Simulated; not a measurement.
AlRu and its competing phases

Theory: DFT PBE, scalar-relativistic, plane waves, PAW. Settings: cutoff 420 eV, Γ-centred meshes spaced at most about 0.3 Å⁻¹, and about 0.25 Å⁻¹ or finer for metals (2π included), Gaussian smearing. No spin polarisation.

Energies over the elements count from the elements' standard structures at the same level, with no fitted energy shifts.

All energies are static (0 K, no zero-point motion).

The competitors are the elements and 6 reference phases of this chemical system (from databases or known types: Al13Ru4, Al2Ru, Al3Ru, Al3Ru2, Al6Ru, AlRu), relaxed at the same level; other known phases may be missing.

The candidate was reached from: WC type (P-6m2).

```
Al Ru
1.0
     2.89595    0.00000    0.00000
    -1.44798    2.50797    0.00000
     0.00000    0.00000    3.88940
Al Ru
1 1
Direct
  0.00000 0.00000 0.00000
  0.66667 0.33333 0.50000
```

Problem. Where does it stand against these competitors?

Solution. Not the lowest form: another structure of the same formula lies lower. Its formation energy is -0.466 eV/atom. The lowest competing phase at this composition is this:

```csv
phase,space group,source,share of atoms,ΔE_f (eV/atom)
AlRu,Pm-3m (No. 221),Materials Project,1.0000,-0.638
```

The candidate lies 172 meV/atom above this phase. The candidate matches no cell in the subsets of the Crystallography Open Database and the Materials Project at hand. It is metastable at best. Whether it is a true minimum wasn't tested by phonons.
